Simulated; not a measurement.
**Ta₂GeB₂, first-principles data**

Ta$_{2}$GeB$_{2}$:
```
CELL_PARAMETERS angstrom
      3.17392     0.00000     0.00000
     -1.58696     2.74869     0.00000
      0.00000     0.00000     6.99366
ATOMIC_POSITIONS crystal
  Ta 0.33333 0.66667 0.72153
  Ta 0.33333 0.66667 0.27847
  Ge 0.00000 0.00000 0.00000
  B  0.00000 0.00000 0.50000
  B  0.66667 0.33333 0.50000
```

Space group P-6m2 (No. 187); conventional cell a = b = 3.174 Å, c = 6.994 Å, α = β = 90.00°, γ = 120.00°.

Method: r²SCAN (plane waves, PAW). Geometry: relaxed at this level of theory. Other levels are named where they apply.

### Cell and energy

```json
{
  "volume_per_atom": "12.20 Å³",
  "density": "12.41 g/cm³",
  "Formation energy from the elements (no fitted shifts)": "-0.58 eV/atom"
}
```

### Electronic structure

```json
{
  "electronic_character": "metallic (no gap)",
  "Density of states at the Fermi level": "0.32 states/eV per atom (mean over ±0.08 eV)",
  "Gap with spin–orbit coupling": "none (metallic)"
}
```

### Mechanics

```json
{
 "Bulk modulus (Birch–Murnaghan fit)": "240 GPa",
 "Pressure derivative B′": "4.3"
}
```

### Charges

```json
{
 "bader_charges": "Ta +1.28, Ge -0.89, B -0.85 to -0.83 e"
}
```

The start of the workflow was typed in or built on a structure type; neither database checked (COD, Materials Project) lists it. Whether it is the stable phase at ambient conditions was not checked. Symmetry was held in the r²SCAN relaxation; its stability against distortions is not shown here. No spin polarisation was allowed. The references are the lowest solids computed at this level, not always the standard phases. Scalar-relativistic: spin–orbit coupling is off unless named, which matters more the heavier the elements.

Potentials: the earlier of the program's two PAW sets. The files were generated under PBE; for other functionals the program regenerates the frozen cores, and for LDA and PBEsol the local potential too.
